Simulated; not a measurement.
Given:

MnF2:
```yaml
crystal:
  lattice:
    - [3.44159, -3.44159, 0.00000]
    - [3.44159, 3.44159, 0.00000]
    - [0.00000, 0.00000, 3.29395]
  atoms:
    - { symbol: Mn, position: [0.50000, 0.50000, 0.50000] }
    - { symbol: Mn, position: [0.00000, 0.00000, 0.00000] }
    - { symbol: F, position: [0.30386, 0.30386, 0.00000] }
    - { symbol: F, position: [0.69614, 0.69614, 0.00000] }
    - { symbol: F, position: [0.19614, 0.80386, 0.50000] }
    - { symbol: F, position: [0.80386, 0.19614, 0.50000] }
```
The run is spin-polarised.

This is the r²SCAN-relaxed structure.

Q: All from the unnamed program at the r²SCAN level (PAW), unless another level is named. Give the magnetic order.

A: antiferromagnetic.

Q: Predict the Bader charges.

A: Mn +1.64, F -0.82 e.

Space group P4_2/mnm (rutile). Symmetry was held in the r²SCAN relaxation, as lowered by the spin order. The final state is antiferromagnetic, chosen from 5 collinear starts compared on coarse meshes (ties went to the first, and starts can fall back to one state), not a proven ground state. Other orbital occupations within this spin state were not tried. No Hubbard U is applied.

Potentials: the later of the program's two PAW sets.
